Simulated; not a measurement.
V$_{2}$O$_{5}$ in space group C2/m (No. 12; V on 4i, O on 2d, O on 4i, O on 4i) at seven volumes, plane-wave PAW r²SCAN+D4, shape and atoms relaxed at each. One row is withheld.

```tsv
V (Å³/atom)	P (GPa)	gap on the k-mesh (eV)
11.355	7.36	1.68
11.730	3.85	1.78
12.104	1.55	1.89
12.478	0.00	1.99
12.853	-1.05	2.08
13.227	?	?
13.601	-2.16	2.23
```

Question: Fit the shown pressures and predict the withheld one.

Answer: P = (3/2)B₀(x^(7/2) − x^(5/2))[1 + (3/4)(B′ − 4)(x − 1)] with x = (V₀/V)^(2/3). Least squares on the six rows gives V₀ = 12.463 Å³/atom, B₀ = 45.7 GPa, B′ = 12.77. At V = 13.227, x = 0.9611 and P = -1.80 GPa. The run itself gave -1.74 GPa.

Question: Do the same for the gap.

Answer: A parabola in y = ln(V/V₀) gives E_g = 1.98 + (3.1)y + (-3)y² eV; at y = 0.0595 that is 2.16 eV. The run gave 2.16 eV.

The first step of the workflow began from a Materials Project structure, measured or hypothetical; the Crystallography Open Database copy checked does not list it. COD files the formula under space group No. 31, 59, so this cell is another polymorph or a model. Its standing as an ambient phase is unchecked. The cell was relaxed with r²SCAN+D4 under the symmetry of its start; its stability against distortions is not shown here. No spin polarisation was allowed. No Hubbard U is applied.

Potentials: the later of the program's two PAW sets.
